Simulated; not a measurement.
A distorted cell of MoRu3 (space group P6_3/mmc):

```
MoRu3
1.0
    5.50591     0.00000     0.00000
   -2.75296     4.76826     0.00000
    0.00000     0.00000     4.36313
Mo Ru
2 6
Cartesian
  2.75296   1.58942   1.09078
  0.00000   3.17884   3.27235
  4.13041   0.79415   3.27235
 -1.37745   3.97411   1.09078
  1.37745   3.97411   1.09078
  1.37551   0.79415   3.27235
  2.75296   3.17996   3.27235
  0.00000   1.58830   1.09078
```

Computed with r2SCAN (plane waves to 500 eV, PAW, scalar-relativistic). k mesh 10×10×11 (Γ-centred), Fermi-Dirac smearing 0.05 eV. E stands for the smeared free energy. Stress and pressure are positive under compression. MoRu3 is run without spin polarisation. MoRu3 was relaxed with its symmetry unable to fall. This structure of MoRu3 comes from the Materials Project and wasn't matched to a measured cell, so whether it has been observed is unchecked.

**Question.** Give the stress tensor in GPa and the pressure.

**Answer.** 
```
   -7.3      0.0      0.0
    0.0     -7.3      0.0
    0.0      0.0     -7.7
```
The pressure, a third of the trace, is -7.5 GPa.

**Question.** It is the relaxed cell scaled evenly to V/V₀ = 1.025, atoms relaxed where free. What is its energy relative to the relaxed cell?

**Answer.** 8 meV/atom.

(A scan under strain: stresses follow from slopes of the energy per volume, elastic moduli from its curvatures.)
